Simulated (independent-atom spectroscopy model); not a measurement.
Calculated: angle-resolved photoelectron peak ratio of a uniform film on a substrate, with effective attenuation lengths from TPP-2M inelastic mean free paths (nominal band gaps) corrected for elastic scattering by the single-scattering albedo, Dirac-Hartree-Slater cross sections, magic-angle geometry in the dipole approximation. Angles are from the surface normal. Film NiO (5.96 g/cm³) on SiC (3.21 g/cm³), photon energy 1486.7 eV, peaks Ni 2p3/2 (film) and C 1s (substrate).

Attenuation lengths: 1.07 nm for the film peak in the film, 1.85 nm for the substrate peak in the film and 2.32 nm in the substrate.

Problem. The model is R = R∞·[1 − exp(−d/(L_f cos θ))]/exp(−d/(L_s cos θ)), with L_f and L_s the lengths of the film and substrate peaks in the film, and R∞ = 6.588 the ratio of the two bulk signals. How thick is the film?

```
emission angle (°)  film/substrate ratio
                 0                  6.47
                10                  6.59
                20                  6.95
                30                  7.64
                40                  8.83
                45                  9.74
                50                  11.0
                55                  12.7
```

Solution. d = 0.95 nm. At normal emission 1 − exp(−d/L_f) = 0.588 and exp(−d/L_s) = 0.598, which gives R ≈ 6.47.
